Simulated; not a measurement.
A run. Input:

Input:
```yaml
crystal:
  lattice:
    - [0.0, 3.5333946313, 3.5333946313]
    - [3.5333946313, 0.0, 3.5333946313]
    - [3.5333946313, 3.5333946313, 0.0]
  atoms:
    - { symbol: Ba, position: [0.0, 0.0, 0.0] }
    - { symbol: Te, position: [0.5, 0.5, 0.5] }
kpoints:
  mp_grid: { grid: [7, 7, 7] }
basis: { xc_grid: 2 }
hamiltonian:
  xc: pbe
  pseudopotentials: { kind: paw }
scf:
  occupations: { method: gaussian, width: 0.01 }
relax:
  f_tol: 0.01
  max_steps: 60
  cell: { stress_tol: 0.004 }
output: { eigenvalues: true }
```

Output (shortened):

```
Pseudopotential: Ba, paw, valence charge 10
Pseudopotential: Te, paw, valence charge 16
Functional definition: PBE
Crystal: 2 atoms, lattice volume = 88.228 Å³
Basis set: ecut = 420 eV, 1759 PW (Γ), exchange–correlation on 72×72×72 points (8 copies of the dense FFT grid, shifted against one another)
Bands: 17, of which v1, the nominal top of the filled ones, is band 13 counted from 1 (12 counted from 0)
Symmetry: 48 space group operations
Space group: Fm-3m (ITA 225), of the structure as read, at distance tolerance 4.5e-5 Å
k-points: 20 of 343
SCF iter   1: F=—  HF=-12933.138599 eV  |F-HF|=—  |Δ(HF+E_count)|=         —  Δρ=6.82e-4  dr2=1.09e-3  ethr=1.77e-3  ⟨swp⟩=9.6  Hψ=2262  notcnv=0
preconditioner: auto → none
SCF iter   2: F=—  HF=-12933.137906 eV  |F-HF|=—  |Δ(HF+E_count)|=   6.93e-4  Δρ=1.90e-4  dr2=2.60e-5  ethr=4.19e-6  ⟨swp⟩=3.3  Hψ=942  notcnv=0
SCF iter   3: F=—  HF=-12933.137957 eV  |F-HF|=—  |Δ(HF+E_count)|=   5.11e-5  Δρ=8.22e-5  dr2=3.31e-6  ethr=1.00e-7  ⟨swp⟩=2.1  Hψ=500  notcnv=0
SCF iter   4: F=—  HF=-12933.137971 eV  |F-HF|=—  |Δ(HF+E_count)|=   1.39e-5  Δρ=1.26e-5  dr2=1.52e-7  ethr=1.27e-8  ⟨swp⟩=2.8  Hψ=570  notcnv=0
iter 5 did not close the SCF: its close was put off for the readings that it lacked (scf_convergence_deferred on its scf_iter line)
SCF iter   5: F=-12933.137971 eV  HF=-12933.137971 eV  |F-HF|=1.40e-10  |Δ(HF+E_count)|=   2.24e-7  Δρ=3.19e-6  dr2=1.53e-8  ethr=5.86e-10  ⟨swp⟩=2.0  Hψ=600  notcnv=0
SCF iter   6: F=-12933.137971 eV  HF=-12933.137971 eV  |F-HF|=7.09e-10  |Δ(HF+E_count)|=   8.42e-9  Δρ=5.09e-7  dr2=1.76e-10  ethr=5.87e-11  ⟨swp⟩=2.6  Hψ=1308  notcnv=0
SCF 1 converged in 6 iterations: F = -12933.137971 eV  dr2 = 1.76e-10
relax step   1: F+E_penalty+E_count = -12933.13797133 eV  Δ(F+E_penalty+E_count) = +0.000e0 eV  max|allowed force component| = 0.0 eV/Å  Δτ_max = 0.0000 Å  P = -0.027 GPa  Ω = 88.228 Å³  (6 SCF iters, dr2 threshold 1.00e-7 eV, accepted)
Crystal: 2 atoms, lattice volume = 88.150 Å³
iter 1 solved again at ethr=6.74e-9 eV; its pass at ethr=3.10e-3 eV (dr2=1.75e-6 eV) is discarded
SCF iter   1: F=—  HF=-12933.137983 eV  |F-HF|=—  |Δ(HF+E_count)|=         —  Δρ=2.80e-5  dr2=1.99e-6  ethr=6.74e-9  ⟨swp⟩=2.1  Hψ=2442  notcnv=0
preconditioner: auto → none
SCF iter   2: F=—  HF=-12933.137983 eV  |F-HF|=—  |Δ(HF+E_count)|=   7.98e-8  Δρ=1.11e-5  dr2=1.99e-7  ethr=6.74e-9  ⟨swp⟩=2.9  Hψ=598  notcnv=0
SCF iter   3: F=—  HF=-12933.137983 eV  |F-HF|=—  |Δ(HF+E_count)|=   1.47e-8  Δρ=5.30e-6  dr2=3.18e-8  ethr=7.66e-10  ⟨swp⟩=2.2  Hψ=440  notcnv=0
SCF iter   4: F=-12933.137983 eV  HF=-12933.137983 eV  |F-HF|=2.60e-10  |Δ(HF+E_count)|=   2.25e-8  Δρ=4.53e-7  dr2=2.88e-10  ethr=7.07e-12  ⟨swp⟩=4.0  Hψ=1527  notcnv=0
SCF 2 converged in 4 iterations: F = -12933.137983 eV  dr2 = 2.88e-10
relax step   2: F+E_penalty+E_count = -12933.13798263 eV  Δ(F+E_penalty+E_count) = -1.130e-5 eV  max|allowed force component| = 0.0 eV/Å  Δτ_max = 0.0000 Å  P = -0.002 GPa  Ω = 88.150 Å³  energy of the carried Pulay correction = +4.227e-6 eV  (4 SCF iters, …
Crystal: 2 atoms, lattice volume = 88.150 Å³
iter 1 solved again at ethr=4.59e-7 eV; its pass at ethr=3.10e-3 eV (dr2=1.19e-4 eV) is discarded
SCF iter   1: F=—  HF=-12933.137981 eV  |F-HF|=—  |Δ(HF+E_count)|=         —  Δρ=1.00e-6  dr2=8.24e-10  ethr=4.59e-7  ⟨swp⟩=3.2  Hψ=3273  notcnv=0
preconditioner: auto → none
SCF iter   2: F=—  HF=-12933.137982 eV  |F-HF|=—  |Δ(HF+E_count)|=   1.23e-6  Δρ=7.16e-7  dr2=2.08e-10  ethr=3.17e-12  ⟨swp⟩=4.0  Hψ=1038  notcnv=0
SCF iter   3: F=—  HF=-12933.137982 eV  |F-HF|=—  |Δ(HF+E_count)|=  5.46e-11  Δρ=4.26e-7  dr2=7.79e-11  ethr=7.99e-13 (applied; sched 1.00e-12)  ⟨swp⟩=2.0  Hψ=440  notcnv=0
SCF iter   4: F=—  HF=-12933.137982 eV  |F-HF|=—  |Δ(HF+E_count)|=  4.73e-11  Δρ=1.00e-7  dr2=1.28e-11  ethr=3.00e-13 (applied; sched 1.00e-12)  ⟨swp⟩=2.0  Hψ=600  notcnv=0
SCF iter   5: F=—  HF=-12933.137982 eV  |F-HF|=—  |Δ(HF+E_count)|=  3.64e-12  Δρ=1.04e-7  dr2=4.47e-12  ethr=4.94e-14 (applied; sched 1.00e-12)  ⟨swp⟩=2.0  Hψ=420  notcnv=0
SCF iter   6: F=—  HF=-12933.137982 eV  |F-HF|=—  |Δ(HF+E_count)|=  5.46e-12  Δρ=5.38e-8  dr2=1.20e-12  ethr=1.72e-14 (applied; sched 1.00e-12)  ⟨swp⟩=2.0  Hψ=520  notcnv=0
SCF iter   7: F=—  HF=-12933.137982 eV  |F-HF|=—  |Δ(HF+E_count)|=  3.64e-12  Δρ=2.43e-8  dr2=2.41e-13  ethr=4.62e-15 (applied; sched 1.00e-12)  ⟨swp⟩=2.0  Hψ=440  notcnv=0
SCF iter   8: F=-12933.137982 eV  HF=-12933.137982 eV  |F-HF|=0.00e0  |Δ(HF+E_count)|=  1.82e-12  Δρ=4.33e-9  dr2=8.57e-15  ethr=1.00e-12  ⟨swp⟩=4.5  Hψ=1218  notcnv=0
SCF 3 converged in 8 iterations: F = -12933.137982 eV  dr2 = 8.57e-15
relax step   3: F+E_penalty+E_count = -12933.13798224 eV  Δ(F+E_penalty+E_count) = +3.938e-7 eV  max|allowed force component| = 0.0 eV/Å  Δτ_max = 0.0000 Å  P = -0.002 GPa  Ω = 88.150 Å³  stress off target by 1.85e-3 GPa  SCF on the basis re-selected at this …
basis re-selected at this cell: Δ(F+E_penalty+E_count) = +3.938e-7 eV, ΔP =  0.000 GPa vs the last step
the relaxation is at rest under the 48 symmetry operations that the run kept from its start: a minimum is not shown …
SCF converged after 8 iterations
Stability not checked: this state was not tested for a lower state beside it, because too few of the mixer's solves of this state at the end of the SCF gave a …
Free energy (F): -12933.137982 eV
Harris-Foulkes:  -12933.137982 eV  (|F-HF|=0.00e0)
Internal energy: -12933.137982 eV  (E = F + TS)
E sigma→0 (E₀):  -12933.137982 eV
Fermi energy:    6.959581 eV
--- Per-component energies (eV) ---
  E_band       = -341.141499
  E_kinetic    = 349.012927
  E_local      = -1877.495455  (includes V_loc(G=0)·N_el)
  E_nonlocal   = -252.981273
  E_hartree    = 1048.893178
  E_xc         = -292.978674
  E_vxc        = -240.557528  (∫ρ·V_xc dr)
  E_paw        = -9888.775319  (= ΣΔE_a)
  E_vpaw       = -416.906343  (= ΣTr[D̂ρ^β])
  E_aug_tail   = -0.000183  (compensation charges beyond the density's cutoff)
  E_ewald      = -2018.813184
  E_smearing   =  0.000000  (= −TS)
  E_closure    = 0.000000  (closes the sum)
  Σ components = -12933.137982   (vs F -12933.137982, Δ=0.00e0)
  [band-id]    e_kinetic+e_local+e_nonlocal+2·e_hartree+e_vxc+e_vpaw+e_augmentation_tail = -341.141499   (vs E_band -341.141499, Δ=-8.46e-8)
--- Forces (eV/Å), atoms counted from 1 ---
  atom   1  Ba     0.00000000     0.00000000     0.00000000
  atom   2  Te     0.00000000     0.00000000     0.00000000
  max |Σ_I F_I| component: 0.0 eV/Å
--- Stress (GPa, compression-positive) ---
       -0.001853       0.000000       0.000000
        0.000000      -0.001853       0.000000
        0.000000       0.000000      -0.001853
  P = ⅓ Tr σ = -0.0019 GPa (-0.019 kbar)
--- Band table (eV; the first three rows and the last of 20) ---
  k-point 0: bands = ["-28.7650", "-28.7650", "-28.7566", "-28.7566", "-28.7566", "-20.8762", "-6.0237", "-6.0237", "-6.0237", "-3.3225", "6.1090", "6.1090", "6.1090", "8.9800", "9.1300", "9.1300", "9.1300"]
  k-point 1: bands = ["-28.7650", "-28.7650", "-28.7566", "-28.7566", "-28.7566", "-20.8741", "-6.1040", "-6.0257", "-6.0257", "-3.1924", "5.5172", "5.8508", "5.8508", "9.1186", "9.3646", "9.3646", "9.8049"]
  k-point 2: bands = ["-28.7650", "-28.7650", "-28.7566", "-28.7565", "-28.7565", "-20.8693", "-6.2648", "-6.0299", "-6.0299", "-2.9128", "4.6282", "5.4091", "5.4091", "9.3526", "9.9866", "9.9866", "11.1596"]
  k-point 19: bands = ["-28.7652", "-28.7650", "-28.7566", "-28.7565", "-28.7564", "-20.8610", "-6.2048", "-6.1621", "-6.0974", "-2.9291", "4.8381", "5.1886", "5.2907", "9.3030", "10.0838", "11.0674", "11.3430"]
--- Relaxed structure (2 steps of the walk, 2 accepted, 1 SCFs on fresh bases) ---
  F+E_penalty+E_count = -12933.13798224 eV   max|allowed force component| = 0.0 eV/Å   (the final SCF, on the basis selected at the relaxed cell)
  cell:  # Å, volume = 88.1498 Å³
    - [0.0, 3.532350593609912, 3.532350593609912]
    - [3.532350593609912, 0.0, 3.532350593609912]
    - [3.532350593609912, 3.532350593609912, 0.0]
  atoms:
    - { symbol: Ba, position: [0.0, 0.0, 0.0] }
    - { symbol: Te, position: [0.5, 0.5, 0.5] }
```

Cost: about 5 core-seconds (a rough figure) on shared cores.

The cell was relaxed with PBE under the symmetry of its start. Spin–orbit coupling is left out wherever it is not named.

Potentials: the later of the program's two PAW sets.

The program is a plane-wave DFT code.
